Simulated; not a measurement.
Cs2NaFeF6 in space group Fm-3m (No. 225; Cs on 8c, Na on 4b, Fe on 4a, F on 24e) under volume change, the unnamed program at the r²SCAN level (PAW), atoms relaxed at each volume in a fixed cubic cell.

```csv
V (Å³/atom),E − E(relaxed) (meV/atom),P (GPa),gap on the k-mesh (eV)
15.065,22.0,5.24,2.79
15.562,9.1,3.16,2.82
16.058,2.1,1.42,2.84
16.555,0.0,0.00,2.86
17.052,1.8,-1.15,2.87
17.548,6.9,-2.08,2.88
18.045,14.7,-2.87,2.90
```

Question: What does a third-order Birch–Murnaghan fit give for V₀, B₀ and B′?

Answer: V₀ = 16.56 Å³/atom, B₀ = 42.5 GPa, B′ = 5.7.

Question: How does the gap respond to pressure near equilibrium?

Answer: dE_g/d ln V ≈ 0.5 eV, so dE_g/dP = −(dE_g/d ln V)/B₀ ≈ -13 meV/GPa (for the gap sampled on this mesh).

The workflow started from a Materials Project entry (that database holds measured and hypothetical structures alike); the Crystallography Open Database copy checked does not list it. COD files the formula under space group No. 166, so this cell is another polymorph or a model. Whether it is the stable phase at ambient conditions was not checked. The cell was relaxed with r²SCAN under the symmetry of its start; its stability against distortions is not shown here. The final state is ferromagnetic, chosen from 3 collinear starts compared on coarse meshes (ties went to the first, and starts can fall back to one state), not a proven ground state. Other orbital occupations within this spin state were not tried. No Hubbard U is applied. Spin–orbit coupling is left out wherever it is not named.

Potentials: the later of the program's two PAW sets.
